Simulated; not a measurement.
Ta2N:
```
Ta2N
1.0
    5.26451     0.00000     0.00000
   -2.63226     4.55920     0.00000
    0.00000     0.00000     4.91139
Ta N
6 3
Direct
  0.66703   0.66703   0.75262
  0.33297   0.33297   0.24738
  0.33297   0.00000   0.75262
  0.66703   0.00000   0.24738
  0.00000   0.33297   0.75262
  0.00000   0.66703   0.24738
  0.66667   0.33333   0.50000
  0.33333   0.66667   0.50000
  0.00000   0.00000   0.00000
```

Relaxed with PBEsol. Special points in fractions of this cell's reciprocal vectors: Γ (0.000, 0.000, 0.000); M (0.500, 0.000, 0.000); K (0.333, 0.333, 0.000); A (0.000, 0.000, 0.500); L (0.500, 0.000, 0.500); H (0.333, 0.333, 0.500); H2 (0.333, 0.333, -0.500).

Problem. List the band energies nearest the Fermi level at these points for the unnamed program at the PBEsol level (PAW).

Solution. In eV from the Fermi level; about four levels below and three above (degenerate sets whole), none deeper than 8.9 eV; points with the same levels are listed once.

| k | below | above |
|---|---|---|
| Γ | -0.48 -0.48 -0.37 -0.13 -0.13 | 0.71 0.71 1.76 1.76 |
| M | -2.38 -2.12 -2.01 -1.42 | 0.37 0.57 0.94 |
| K | -2.91 -2.91 -1.88 -1.88 -1.59 | 0.74 0.74 1.15 |
| A | -1.77 -1.77 -1.42 -1.42 -0.99 | 0.62 0.62 0.82 |
| L | -1.32 -1.26 -0.76 -0.11 | 0.14 0.16 0.68 |
| H | -1.45 -1.45 -0.49 -0.49 | 0.80 0.87 1.38 1.38 |

Space group P-31m. The workflow started from a Materials Project entry (that database holds measured and hypothetical structures alike); the Crystallography Open Database copy checked does not list it. Its standing as an ambient phase is unchecked. The cell was relaxed with PBEsol under the symmetry of its start; of distortions, only those at the zone centre were tested. The run is not spin-polarised. With an odd number of electrons in the cell and no spin polarisation, the count alone makes it a metal. Scalar-relativistic: spin–orbit coupling is off unless named, which matters more the heavier the elements.

Potentials: the later of the program's two PAW sets.
